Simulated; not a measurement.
YbGe₂:
```yaml
crystal:
  lattice:
    - [3.92662, 0.00000, 0.00000]
    - [0.00000, 3.92662, 0.00000]
    - [0.00000, 0.00000, 4.56545]
  atoms:
    - { symbol: Ge, position: [0.50000, 0.00000, 0.00000] }
    - { symbol: Ge, position: [0.00000, 0.50000, 0.00000] }
    - { symbol: Yb, position: [0.00000, 0.00000, 0.50000] }
```

Relaxed with PBE. Special points in fractions of this cell's reciprocal vectors: Γ (0.000, 0.000, 0.000); X (0.000, 0.500, 0.000); M (0.500, 0.500, 0.000); Z (0.000, 0.000, 0.500); R (0.000, 0.500, 0.500); A (0.500, 0.500, 0.500).

List the band energies nearest the Fermi level at these points for plane-wave PAW PBE.

In eV from the Fermi level; about four levels below and three above (degenerate sets whole), none deeper than 8.9 eV; points with the same levels are listed once.

| k | below | above |
|---|---|---|
| Γ | -0.26 -0.17 -0.13 -0.13 | 3.28 3.81 3.81 |
| X | -0.35 -0.35 -0.33 -0.26 | 0.17 0.82 0.86 |
| M | -0.36 -0.36 -0.36 -0.32 -0.27 -0.27 | 3.26 6.03 6.10 |
| Z | -0.29 -0.29 -0.25 -0.06 | 3.04 4.67 5.78 |
| R | -0.34 -0.32 -0.26 -0.09 | 1.66 2.43 2.52 |
| A | -0.35 -0.35 -0.30 -0.29 | 0.05 0.05 0.68 |

Space group P4/mmm. A made-up cell: these elements were put on the sites of a structure type; neither database checked (COD, Materials Project) lists it. Whether it is the stable phase at ambient conditions was not checked. The PBE relaxation kept the symmetry of its start; whether a distortion lowers the energy is not shown. The workflow began spin-polarised and lost its moments. The 4f shell is in the valence. No Hubbard U is applied. Spin–orbit coupling is left out wherever it is not named.

Potentials: the later of the program's two PAW sets.
